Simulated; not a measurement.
**Bi₂S₃: what a change does to the field gradients**

Base: an entry of the Crystallography Open Database (COD) whose atoms were relaxed with PBE, the cell held.

Space group Pnma (No. 62); a = 11.3450, b = 3.9940, c = 11.1930 Å.

```
site  Wyckoff  site symmetry       x       y       z
 Bi1       4c            .m.  0.4866  0.2500  0.3251
 Bi5       4c            .m.  0.3388  0.7500  0.0320
  S9       4c            .m.  0.2845  0.2500  0.1922
 S13       4c            .m.  0.5498  0.7500  0.1292
 S17       4c            .m.  0.3780  0.7500  0.4438
```

One atom of each set is listed.

All values are calculated (DFT, PBE, plane waves and PAW, scalar-relativistic, 420 eV cutoff, Γ-centred 3×7×3 k-points, Fermi–Dirac smearing 0.02 eV), not measured.

Problem. Variant: atom 16 (S) replaced by Se, ions relaxed, the cell held. What happens to the gradients (10²¹ V/m²)?

Solution. 

```csv
site,atoms alike,V_zz base,η base,V_zz variant,η variant
Bi1,1,7.66,0.99,6.32,0.74
Bi2,1,7.66,0.99,-7.64,0.89
Bi3,1,7.66,0.99,-8.07,0.95
Bi4,1,7.66,0.99,4.89,0.04
Bi5,1,-19.52,0.08,-14.05,0.10
Bi6,1,-19.52,0.08,-18.84,0.12
Bi7,1,-19.52,0.08,-20.1,0.05
Bi8,1,-19.52,0.08,-24.5,0.01
S9,1,-2.67,0.34,-2.38,0.04
S12,1,-2.67,0.34,-2.89,0.06
S13,1,4.24,0.94,4.39,0.91
S16,1,4.24,0.94,Se -10.85,0.75
S17,1,-8.90,0.16,-7.86,0.14
S20,1,-8.90,0.16,-8.22,0.18
```

The largest change of V_zz along a kept axis among the elements kept is on Bi5, from -19.52 to -14.05. In per cent, |V_zz| changes by -36 to +26 on Bi, -12 to +8 on S (all sites that start above 0.5, bar those whose gradient vanishes or changes sign or whose main axis turns by over 40°). Where |V_zz| stays above 0.1 and the axes keep their order, η moves most on Bi4, from 0.99 to 0.04. On Bi3, Bi2 the largest principal value lies along another axis in the second run, so the two V_zz can't be compared directly. The table leaves out 6 of the 20 sites, with |V_zz| up to 8.94; their tensors move by 0.27 at most along any direction. The statements above cover all sites. The number of symmetry-distinct sites goes from 5 to 20.

The Se atoms stand 3.99 Å apart, so this is an ordered compound, not a dilute alloy. The relaxation keeps the symmetry of the start, which can hold atoms on axes and η at zero.

Spin–orbit coupling is left out, which by the program's warning shifts gradients at and beside heavy atoms such as Bi by some per cent, and by up to a factor of two.

Time and hardware: of two timed runs behind this (inputs of 20 atoms), the shorter took 4.3 min of wall time and the longer 8.3 min, on 2 threads of Intel Xeon at 2.5 GHz (Skylake/Cascade Lake). Launch command: `dft run input.yaml --threads 2 --pin off --max-ram 5120MiB --backend cpu --events-out ev --progress --plain --runs-dir out`. The hosts were shared, and the program was a development build.
